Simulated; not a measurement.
**Li2NiO2: computed property card**

Li$_{2}$NiO$_{2}$:
```
CELL_PARAMETERS angstrom
      3.08851     0.00000     0.00000
     -1.54425     2.67472     0.00000
      0.00000     0.00000     5.00056
ATOMIC_POSITIONS crystal
  Li 0.33333 0.66667 0.85644
  Li 0.66667 0.33333 0.14356
  Ni 0.00000 0.00000 0.50000
  O  0.66667 0.33333 0.73389
  O  0.33333 0.66667 0.26611
```
The run is spin-polarised; directions of the spins, atom by atom: 0 0 ↑ 0 0.

Space group P-3m1 (No. 164); conventional cell a = b = 3.0885 Å, c = 5.0006 Å, α = β = 90.00°, γ = 120.00°.

Method: the unnamed program at the r²SCAN level (PAW). Geometry: relaxed at this level of theory. Other levels are named where they apply.

### Cell and energy

```
Quantity                                                       Value
-----------------------------------------------------  -------------
Volume per atom                                              8.26 Å³
Density                                                   4.20 g/cm³
Formation energy from the elements (no fitted shifts)  -1.64 eV/atom
```

### Electronic structure

```
Quantity                                                                                                                        Result
----------------------------------------  --------------------------------------------------------------------------------------------
Band gap                                                                                                            2.74 eV (indirect)
Valence-band maximum                                                                                                              at A
Conduction-band minimum                   off the standard path, at k = (-0.005, 0.260, -0.391) in fractions of the reciprocal vectors
Smallest direct gap on the standard path                                                                                       2.81 eV
Electron effective mass                                                                             1.4, 2.7, 15 mₑ (principal values)
```

### Magnetism

```
Item                       Value
--------------  ----------------
Magnetic order     ferromagnetic
Net moment      0.40 μB per atom
```

### Mechanics

```
Quantity                             Result
----------------------------------  -------
Bulk modulus (Birch–Murnaghan fit)  124 GPa
Pressure derivative B′                  5.5
```

### Charges

```
Item                                   Value
-------------  -----------------------------
Bader charges  Li +0.87, Ni +1.18, O -1.46 e
```

The first step of the workflow began from a Materials Project structure, measured or hypothetical; the Crystallography Open Database copy checked does not list it. COD files the formula under space group No. 71. Its standing as an ambient phase is unchecked. The r²SCAN relaxation kept the symmetry of its start; its stability against distortions is not shown here. Magnetic state: ferromagnetic, the only order run, not a proven ground state. The cell computed holds one magnetic atom, so no antiferromagnetic order was within reach. Other orbital occupations within this spin state were not tried. No Hubbard U is applied. The references are the lowest solids computed at this level, not always the standard phases (solids in place of the gases).

Potentials: the later of the program's two PAW sets.
